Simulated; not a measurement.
Formation energies at 0 K from the unnamed program at the LDA level (PAW), against the elements in the same set-up, with no fitted corrections:

| phase | ΔH_f (eV/atom) |
|---|---|
| Ta2Se, P4/nmm (Ta on 2c, Ta on 2c, Se on 2c) | -0.488 |
| TaSe2, CdI2 type | -0.823 |
| TaSe3, P2_1/m (Pearson symbol mP16) | -0.705 |

Is TaSe3, P2_1/m (Pearson symbol mP16) stable against these phases and the elements?

The lowest competing mixture is 0.75 TaSe2 + 0.25 Se (fractions of atoms) at -0.617 eV/atom, so it lies 88 meV/atom below it and is stable within this set. The full set behind this holds at least three quarters of the ordered compounds of these elements in the selection from the Crystallography Open Database that was checked; others could change the result.

Not the usual ambient phase: TaSe2, CdI2 type. Standing as an ambient phase not checked: TaSe3, P2_1/m (Pearson symbol mP16); Ta2Se, P4/nmm (Ta on 2c, Ta on 2c, Se on 2c). Weakly bound layers, chains or molecules computed without a dispersion correction, so cells and soft constants are ill determined: TaSe3, P2_1/m (Pearson symbol mP16); Ta2Se, P4/nmm (Ta on 2c, Ta on 2c, Se on 2c); TaSe2, CdI2 type. All cells were relaxed under the symmetry of their starts (and spin orders); stability against distortions was not tested throughout. Rows with no word on spin ran without spin polarisation. Scalar-relativistic: spin–orbit coupling is off unless named, which matters more the heavier the elements.

Potentials: the later of the program's two PAW sets.

Formation energies count from the lowest solids of the elements computed at the same level, not from gases.
